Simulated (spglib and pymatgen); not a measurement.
```
CELL_PARAMETERS angstrom
     -2.09450     2.09450     4.94328
      2.09450    -2.09450     4.94328
      2.09450     2.09450    -4.94328
ATOMIC_POSITIONS crystal
  Ca 0.99997 0.99997 0.00000
  Si 0.40895 0.40895 0.00000
  Si 0.25904 0.75904 0.50000
  Si 0.75904 0.25904 0.50000
  Ir 0.64712 0.64712 0.00000
```

Problem. Give it as an XYZ file.

Solution. 
```xyz
5
Lattice="-2.0945 2.0945 4.9433 2.0945 -2.0945 4.9433 2.0945 2.0945 -4.9433" Properties=species:S:1:pos:R:3 pbc="T T T"
Ca     0.0000     0.0000     9.8863
Si     0.0000     0.0000     4.0431
Si     2.0945     0.0000     2.5610
Si     0.0000     2.0945     2.5610
Ir     0.0000     0.0000     6.3978
```

The structure is the DFT-relaxed one (GGA, GGA+U or r2SCAN) of Materials Project entry mp-1068653. (spglib and pymatgen; tolerance 0.01 Å.)
